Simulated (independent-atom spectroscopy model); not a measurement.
Calculated for a thin film: kinematic factor at the mean atomic weight, Rutherford cross section in the laboratory frame with L'Ecuyer screening, area = atoms × cross section. Energy loss, isotope splitting and nuclear resonances are left out, resolution is ideal, and atoms about as light as the ion give no peak. Conditions: 2.3 MeV ⁴He ions, scattering angle 170°.

Q: Which composition gives this spectrum?

| energy (keV) | relative intensity |
| --- | --- |
| 1848 | 24.3 |
| 1965 | 23.0 |
| 2081 | 100.0 |

In this model the signal per atom, relative to the largest, is 0.243 for the peak at 1848, 0.459 for the peak at 1965, 1.00 for the peak at 2081.

A. Tb₃Ge₃Ru₂
B. TbGe₂Ru₂
C. TbGeRu
D. Tb₂Ge₂Ru

A: D. Assignments: 1848 Ge, 1965 Ru, 2081 Tb. Intensity over signal per atom gives Ge 24.3/0.243 ≈ 100, Ru 23.0/0.459 ≈ 50, Tb 100.0/1.00 ≈ 100, in the ratio 2 : 1 : 2.
